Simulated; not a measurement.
# Energy ranking of PrAgC structures

These are results of DFT PBE, scalar-relativistic, plane waves, PAW, and for the lanthanide a 4f-in-core norm-conserving potential, in the program, not measurements. All cells share a 660 eV cutoff and Γ-centred k meshes spaced at most about 0.3 Å⁻¹ (about 0.25 or finer for metals, 2π included). No spin polarisation.

The zero of energy is the elements' standard structures at the same level; no fitted shifts are applied.

Temperature and zero-point effects are left out. Only the structures computed here compete, so a lower one can exist. The reference form of C is held partly by dispersion forces, which this level lacks.

Invented guesses were relaxed alike, and ends that match in structure were merged. ΔE counts from the first row. Coordination counts C atoms around Ag and Pr (those within 1.25 times the shortest such distance or 1.15 times the sum of covalent radii, 1.27 where that leaves under three; the shortest distance is added where it exceeds 1.18 times the sum of covalent radii). The ends were matched against large subsets of the Crystallography Open Database and the Materials Project, so a missing match doesn't prove that a structure is unreported.

```csv
#,reached from,type and space group,atoms,Å³/atom,coordination,ΔE (meV/atom),gap on mesh (eV),in databases
1,LuCoC type (P4/mmm),P4/mmm (No. 123),3,19.8,"Pr 4, Ag 2",0,0.00,no match
2,TbCuSn type (P6_3/mmc),P6_3/mmc (No. 194),6,18.1,"Pr 6, Ag 3",241,0.00,no match
3,SrCuGe type (P-6m2),P-6m2 (No. 187),3,18.1,"Pr 6, Ag 3",269,0.00,no match
4,CrCoGe type (P6_3/mmc),P6_3/mmc (No. 194),6,18.4,"Pr 5, Ag 6 from 3.1 Å",286,0.00,no match
5,random cell,P4/mmm (No. 123),3,30.6,"Pr 2, Ag 8 from 3.9 Å",1389,0.00,no match
```

The lowest: Space group P4/mmm (No. 123), tetragonal, a = 3.758 Å, c = 4.213 Å. Around Pr lie 4 C at 2.66 Å, 8 Ag at 3.39 Å, 4 Pr at 3.76 Å and 2 Pr at 4.21 Å; around Ag lie 2 C at 2.11 Å, 8 Pr at 3.39 Å and 4 Ag at 3.76 Å; C is surrounded by 2 Ag at 2.11 Å and 4 Pr at 2.66 Å. Its energy over the elements is +0.22 eV/atom. It can't be a ground state, since the elements alone are lower. An observed structure of this formula, if there is one, may be missing.

Space group P4/mmm (No. 123). a = 3.758 Å, b = 3.758 Å, c = 4.213 Å, α = 90.00°, β = 90.00°, γ = 90.00°
```csv
atom,site,symmetry,x,y,z
Pr,1a,4/mmm,0.0000,0.0000,0.0000
Ag,1d,4/mmm,0.5000,0.5000,0.5000
C,1c,4/mmm,0.5000,0.5000,0.0000
```

The second: Space group P6_3/mmc (No. 194), hexagonal, a = 4.040 Å, c = 7.668 Å. Pr has 6 Ag at 3.02 Å, 6 C at 3.02 Å and 8 Pr at 3.83–4.04 Å; around Ag lie 3 C at 2.33 Å and 6 Pr at 3.02 Å; around C lie 3 Ag at 2.33 Å and 6 Pr at 3.02 Å. Counting C atoms around Ag and Pr, the first has Pr 4, Ag 2 and the second has Pr 6, Ag 3. Cells relaxed within their symmetry can be saddle points. Some candidate types were left out of the draw beforehand, so a known form may be missing.

The lanthanide is trivalent by construction, without f bands, f moments or other valences. The reference runs of the other elements, and any phases without the lanthanide, used 420 eV, which shifts energies against them by under 10 meV/atom. The lanthanide's reference is the lowest of its hcp, dhcp and fcc cells.
